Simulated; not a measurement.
AlRh:
```
AlRh
1.0
    2.97735     0.00000     0.00000
    0.00000     2.97735     0.00000
    0.00000     0.00000     2.97735
Al Rh
1 1
Direct
  0.00000   0.00000   0.00000
  0.50000   0.50000   0.50000
```

Relaxed with r²SCAN (plane waves, PAW). Indices refer to the conventional cell of Pm-3m, a = b = c = 2.977 Å, α = β = γ = 90.00°.

**Question.** Simulate the powder diffraction pattern (neutron, λ = 1.5401 Å; lines above 1 %) up to 2θ = 90°.

**Answer.** Simulated powder pattern, neutron, λ = 1.5401 Å (kinematic, ideal powder, no thermal factors, coherent scattering alone; the 30 strongest lines at most, above 1 %, up to 2θ = 90°):

```json
[
 {"2θ (°)": "29.98", "d (Å)": "2.977", "I/Imax (%)": "6.5", "hkl": "(100)"},
 {"2θ (°)": "42.91", "d (Å)": "2.105", "I/Imax (%)": "100", "hkl": "(110)"},
 {"2θ (°)": "53.23", "d (Å)": "1.719", "I/Imax (%)": "3.1", "hkl": "(111)"},
 {"2θ (°)": "62.30", "d (Å)": "1.489", "I/Imax (%)": "27", "hkl": "(200)"},
 {"2θ (°)": "70.67", "d (Å)": "1.332", "I/Imax (%)": "6.2", "hkl": "(210)"},
 {"2θ (°)": "78.62", "d (Å)": "1.215", "I/Imax (%)": "80", "hkl": "(211)"}
]
```

The first step of the workflow began from a Materials Project structure, measured or hypothetical; the Crystallography Open Database copy checked does not list it. With Al and Rh taken as one species the cell has the higher symmetry Im-3m, so it may be an ordered model of a mixed-site phase. Its standing as an ambient phase is unchecked. The cell was relaxed with r²SCAN under the symmetry of its start; of distortions, only those at the zone centre were tested. The run is not spin-polarised.

Potentials: the later of the program's two PAW sets.
